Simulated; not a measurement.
A distorted cell of Sr(GaH)2 (space group P-3m1):

```
CELL_PARAMETERS angstrom
      4.35174     0.00000     0.00000
     -2.17587     3.76872     0.00000
      0.00000     0.00000     4.57473
ATOMIC_POSITIONS crystal
  Sr 0.06211 0.94959 0.00000
  Ga 0.33333 0.66667 0.46554
  Ga 0.66667 0.33333 0.53446
  H  0.33333 0.66667 0.09533
  H  0.66667 0.33333 0.90467
```

Calculation: PBEsol (plane waves to 420 eV, PAW, scalar-relativistic). k mesh 7×7×6 (Γ-centred), Fermi-Dirac smearing 0.05 eV. Energies are smeared free energies. Compression counts positive. With partly filled bands, energies and forces of such displacements shift with the k mesh and the smearing. Sr(GaH)2 was relaxed with its symmetry unable to fall.

**Question.** What forces act on the atoms (eV/Å, Cartesian)?

**Answer.** 
| atom | Fx | Fy | Fz |
|---|---|---|---|
| Sr1 | -1.796 | 0.904 | -0.139 |
| Ga2 | 0.546 | -0.311 | 0.033 |
| Ga3 | 0.250 | -0.088 | -0.028 |
| H4 | 0.757 | -0.440 | 0.239 |
| H5 | 0.242 | -0.065 | -0.104 |

**Question.** What is the stress tensor (GPa)?

**Answer.** 
```
    4.1     -1.4      1.2
   -1.4      2.1     -0.9
    1.2     -0.9      1.5
```
The pressure, a third of the trace, is 2.5 GPa.

**Question.** In it atom 1 sits (0.380, -0.190, 0.000) Å away from its relaxed site. What is its energy relative to the relaxed cell?

**Answer.** 380 meV/cell.

(A displaced cell: forces are minus the slopes of the energy, force constants its curvatures, and phonons follow from these.)
